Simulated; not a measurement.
**Calculated with an electronic-structure code: PaBr4, settings compared**

Launch command:

```bash
dft run input.yaml --threads 1 --pin off --max-ram 2560MiB --backend cpu --events-out ev --progress --plain --runs-dir out
```

input.yaml:

```yaml
crystal:
  lattice:
    - [-4.401372, 4.401372, 3.968916]
    - [4.401372, -4.401372, 3.968916]
    - [4.401372, 4.401372, -3.968916]
  atoms:
    - { symbol: Br, position: [0.361, 0.804, 0.557] }
    - { symbol: Br, position: [0.804, 0.747, 0.443] }
    - { symbol: Br, position: [0.747, 0.804, 0.943] }
    - { symbol: Br, position: [0.804, 0.361, 0.057] }
    - { symbol: Br, position: [0.639, 0.196, 0.443] }
    - { symbol: Br, position: [0.196, 0.639, 0.943] }
    - { symbol: Br, position: [0.253, 0.196, 0.057] }
    - { symbol: Br, position: [0.196, 0.253, 0.557] }
    - { symbol: Pa, position: [0.125, 0.875, 0.25] }
    - { symbol: Pa, position: [0.875, 0.125, 0.75] }
  symmetry: { tolerance: 0.0003 }
kpoints:
  mp_grid: { grid: [3, 3, 3], shift: [0, 0, 0] }
magnetization:
  spin_polarized: false
scf:
  occupations: { method: gaussian, width: 0.0101 }
hamiltonian:
  pseudopotentials: { kind: paw }
  xc: r2scan
basis:
  ecutwfc: 500
output:
  forces: true
  stress: true
  eigenvalues: true
```

Origin of the cell: a database entry, scaled a little.

Output of this run (shortened):

```
SCF iter   1: F=—  HF=-49680.860331 eV  Δρ=3.21e-2  dr2=1.12e1  dr2_τ=1.23e-1  defer=1
SCF iter   2: F=—  HF=-49675.990934 eV  Δρ=1.85e-2  dr2=3.90e0  dr2_τ=2.05e-2  defer=43
SCF iter   3: F=—  HF=-49673.819620 eV  Δρ=5.78e-3  dr2=5.22e-1  dr2_τ=1.04e-2  defer=36
SCF iter   4: F=—  HF=-49673.645591 eV  Δρ=2.82e-3  dr2=5.21e-2  dr2_τ=1.04e-3  defer=30
SCF iter   5: F=—  HF=-49673.656224 eV  Δρ=1.18e-3  dr2=7.65e-3  dr2_τ=1.84e-4  defer=30
[… 4 lines left out …]
SCF iter  10: F=—  HF=-49673.800075 eV  Δρ=4.28e-5  dr2=2.52e-5  dr2_τ=1.80e-7  defer=47
SCF iter  11: F=—  HF=-49673.800071 eV  Δρ=1.16e-5  dr2=1.57e-6  dr2_τ=2.98e-8  defer=47
SCF iter  12: F=—  HF=-49673.800072 eV  Δρ=7.32e-6  dr2=2.98e-7  dr2_τ=3.61e-9  defer=47
SCF iter  13: F=—  HF=-49673.800071 eV  Δρ=2.51e-6  dr2=3.80e-8  dr2_τ=1.03e-9  defer=47
SCF iter  14: F=-49673.800071 eV  HF=-49673.800071 eV  Δρ=1.19e-6  dr2=7.04e-9  dr2_τ=2.42e-10
SCF 1 converged in 14 iterations: F = -49673.800071 eV  dr2 = 7.04e-9
SCF converged after 14 iterations
Free energy (F): -49673.800071 eV
Harris-Foulkes:  -49673.800071 eV  (|F-HF|=3.73e-9)
Internal energy: -49673.799528 eV  (E = F + TS)
E sigma→0 (E₀):  -49673.799800 eV
Entropy (-TS):   -0.000544 eV (-0.054 meV/atom)
Fermi energy:    7.172937 eV
--- Per-component energies (eV) ---
  E_band       = -330.400633
  E_kinetic    = 1570.553651
  E_local      = -3429.733330  (includes V_loc(G=0)·N_el)
  E_nonlocal   = 954.819028
  E_hartree    = 1052.832759
  E_xc         = -2443.060294
  E_vxc        = -1298.118466  (∫ρ·V_xc dr)
  E_paw        = -43142.207773  (= ΣΔE_a)
  E_vpaw       = -298.191095  (= ΣTr[D̂ρ^β])
  E_aug_tail   = 0.000001  (compensation charges beyond the density's cutoff)
  E_vtau       = 64.605691  (kinetic-family band-sum trace: ∫τ·v_τ [+ j·A + Jᵃ·Aᵃ] dr)
  E_ewald      = -4236.131911
  E_core_change = -0.871659  (= ΣΔE_core)
  E_smearing   = -0.000544  (= −TS)
  Σ components = -49673.800071   (vs F -49673.800071, Δ=0.00e0)
--- Forces (eV/Å), atoms counted from 1 ---
  atom   1  Br     0.000000     0.576973    -0.476630
[… 4 lines left out …]
  atom   6  Br    -0.576973     0.000000     0.476630
  atom   7  Br     0.000000     0.576973     0.476630
  atom   8  Br     0.576973    -0.000000     0.476630
  atom   9  Pa     0.000000    -0.000000     0.000000
  atom  10  Pa    -0.000000    -0.000000     0.000000
  max |Σ_I F_I| component: 2.78e-16 eV/Å
--- Stress (GPa, compression-positive) ---
        3.054822       0.000000      -0.000000
        0.000000       3.054822       0.000000
        0.000000       0.000000       3.284519
  P = ⅓ Tr σ = 3.1314 GPa (31.314 kbar)
```

The same input was run again with these changes:

1. `kpoints.mp_grid.grid` [3, 3, 3] → [4, 4, 4]; `scf.occupations.width` 0.0101 → 0.025
2. `scf.n_extra_bands` default → 32; `scf.algorithm` default → direct_min
3. `scf.eigensolver.kind` default → davidson; `basis.precision` default → f64
4. `scf.eigensolver.kind` default → davidson

```tsv
run	end	SCF iterations	P (GPa)	max force component (eV/Å)	gap on mesh (eV)	moment (μB)	ΔE(σ→0) (meV/atom)
base	converged	14	3.13	0.577	–	–	0
1	converged	13	3.11	0.579	none	–	-0.24
2	converged	10	3.13	0.577	–	–	0.00
3	converged	13	3.13	0.577	–	–	0.00
4	converged	13	3.13	0.577	–	–	0.00
```

Energies are compared only where functional, datasets, charge and starting cell are the same.

Caveats of the base run: no spin-orbit coupling, though heavy elements are present; the k mesh is coarse if the cell is a metal.

The base run ran for 25 s on 1 thread of Intel(R) Xeon(R) 6975P-C (Granite Rapids) (shared host), peak memory 1.2 GiB, from the program's own first density.
